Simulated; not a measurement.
Relaxed GeTe (alpha-GeTe type, space group R3m):

```
CELL_PARAMETERS angstrom
      2.09351     1.20869     3.68680
     -2.09351     1.20869     3.68680
      0.00000    -2.41737     3.68680
ATOMIC_POSITIONS crystal
  Ge 0.23184 0.23184 0.23184
  Te 0.76816 0.76816 0.76816
```

Two-dimensional scan of atom 1 (Ge, nearest neighbour Te at 2.815 Å; its periodic images, 4.19 Å or more away, move with it): u runs along (1.000, 0.000, 0.000), v along (0.000, 1.000, 0.000) (Cartesian). Cell and other atoms are fixed.

All values below come from r2SCAN (plane waves to 500 eV, PAW, scalar-relativistic). k mesh 8×8×8 (Γ-centred), Fermi-Dirac smearing 0.05 eV. Points where atoms come too close for the PAW data are left out (x in tables, blank in figures). As the smearing reaches across the gap at some points, energies and forces of such displacements shift with the k mesh and the smearing. Fu and Fv are the components of the force on the atom. GeTe was relaxed with its symmetry unable to fall. Spin-orbit coupling is left out, though Te is heavy. The last digit holds for this mesh only.

Changes of Fv (eV/Å) from the point u = 0.000 Å, v = 0.000 Å when one coordinate moves alone (two changes are said to add if the coupling is within 5 % of the smaller one, nearly so within 20 %):

| point | change |
|---|---|
| u = 0.000 Å, v = -0.930 Å | 8.115 |
| u = 0.000 Å, v = -0.465 Å | 2.025 |
| u = -0.930 Å, v = 0.000 Å | -2.534 |
| u = -0.465 Å, v = 0.000 Å | -0.480 |
| u = 0.465 Å, v = 0.000 Å | -0.480 |
| u = 0.930 Å, v = 0.000 Å | -2.534 |
| u = 0.000 Å, v = 0.465 Å | -1.012 |
| u = 0.000 Å, v = 0.930 Å | -1.820 |

Q: What is the change at u = 0.465 Å, v = -0.465 Å, where both move, and how far is it from the sum?

A: The sum of the single changes is -0.480 + (2.025) = 1.545; the calculation gives 1.794, so the coupling contributes 0.249 (over 20 % of the smaller single change, not additive).

Q: Do the two effects add at u = 0.930 Å, v = 0.465 Å? Give the computed change.

A: The sum of the single changes is -2.534 + (-1.012) = -3.546; the calculation gives -5.384, so the coupling contributes -1.838 (over 20 % of the smaller single change, not additive).

Q: What is the change at u = -0.930 Å, v = -0.930 Å, where both move, and how far is it from the sum?

A: The sum of the single changes is -2.534 + (8.115) = 5.581; the calculation gives 3.466, so the coupling contributes -2.115 (over 20 % of the smaller single change, not additive).

(A displaced cell: forces are minus the slopes of the energy, force constants its curvatures, and phonons follow from these.)
